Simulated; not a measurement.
B₆P:
```cif
data_B12P2
_chemical_formula_sum 'B12 P2'
_space_group_name_H-M_alt 'P 1'
_space_group_IT_number 1
_cell_length_a 5.22677
_cell_length_b 5.22677
_cell_length_c 5.22677
_cell_angle_alpha 69.646
_cell_angle_beta 69.646
_cell_angle_gamma 69.646
loop_
_space_group_symop_operation_xyz
  'x, y, z'
loop_
_atom_site_label
_atom_site_type_symbol
_atom_site_fract_x
_atom_site_fract_y
_atom_site_fract_z
_atom_site_occupancy
B1 B 0.18382 0.71754 0.18382 1
B2 B 0.81618 0.28246 0.81618 1
B3 B 0.18382 0.18382 0.71754 1
B4 B 0.81618 0.81618 0.28246 1
B5 B 0.71754 0.18382 0.18382 1
B6 B 0.28246 0.81618 0.81618 1
B7 B 0.01324 0.32623 0.01324 1
B8 B 0.98676 0.67377 0.98676 1
B9 B 0.01324 0.01324 0.32623 1
B10 B 0.98676 0.98676 0.67377 1
B11 B 0.32623 0.01324 0.01324 1
B12 B 0.67377 0.98676 0.98676 1
P1 P 0.40505 0.40505 0.40505 1
P2 P 0.59495 0.59495 0.59495 1
```

Relaxed with PBEsol.

Q: Give the optical modes at the zone centre with their infrared activity from DFPT, plane-wave PAW PBEsol.

A: Transverse frequencies, without the LO–TO term; a row sums one degenerate level.

```tsv
ω (cm⁻¹)	degeneracy	IR ((D/Å)²/amu)	activity
324	1	2.62	IR
363	2	0.00	IR-inactive
410	1	0.00	IR-inactive
462	2	1.45	IR
469	1	0.00	IR-inactive
505	2	1.50	IR
508	2	0.00	IR-inactive
565	1	0.00	IR-inactive
609	2	0.85	IR
624	1	0.84	IR
649	1	0.00	IR-inactive
720	2	0.00	IR-inactive
764	2	0.00	IR-inactive
764	1	0.00	IR-inactive
768	2	2.19	IR
810	1	0.00	IR-inactive
810	2	0.00	IR-inactive
821	2	0.24	IR
861	1	1.84	IR
871	1	0.00	IR-inactive
926	1	1.52	IR
992	2	2.05	IR
994	2	0.00	IR-inactive
996	1	0.00	IR-inactive
1037	1	0.00	IR-inactive
1055	2	0.00	IR-inactive
```

Q: How high does the top mode go among those that the LO–TO term moves?

A: 994 cm⁻¹ for q along x, 994 cm⁻¹ for q along y, 928 cm⁻¹ for q along z.

Space group R-3m. The first step of the workflow began from a Materials Project structure, measured or hypothetical; the Crystallography Open Database copy checked does not list it. Its standing as an ambient phase is unchecked. Symmetry was held in the PBEsol relaxation; phonons on a q-mesh show no instability.

Potentials: the earlier of the program's two PAW sets. The files were generated under PBE; for other functionals the program regenerates the frozen cores, and for LDA and PBEsol the local potential too.
